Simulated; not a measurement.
Task: Free-standing sheets of BrSi, capped honeycomb (chair)-type layer and VGe2N4, MA2Z4 (prismatic core, outer Z over the empty site)-type layer are relaxed with DFT-PBE with PAW potentials. Aligned at the vacuum level, what band offsets and what type of junction result?

Result: BrSi: VBM -5.47, CBM -4.28 eV; VGe2N4: VBM -5.78, CBM -5.69 eV. Valence offset 0.31 eV (BrSi higher), conduction offset 1.41 eV (VGe2N4 lower): type III (broken gap).

Mismatch of the primitive lattice constants: 3.975 against 3.005 Å, 32.3 %.

Natural alignment of Kohn–Sham levels: no interface dipole, strain or quasiparticle shift.

Spin orders computed, not proven ground states: VGe2N4, MA2Z4 (prismatic core, outer Z over the empty site)-type layer ferromagnetic. All cells were relaxed under the symmetry of their starts (and spin orders); stability against distortions was not tested throughout. Spin–orbit coupling is left out wherever it is not named. Constructed layers (a layer type filled with these elements): BrSi, capped honeycomb (chair)-type layer; VGe2N4, MA2Z4 (prismatic core, outer Z over the empty site)-type layer.

Potentials: the later of the program's two PAW sets.
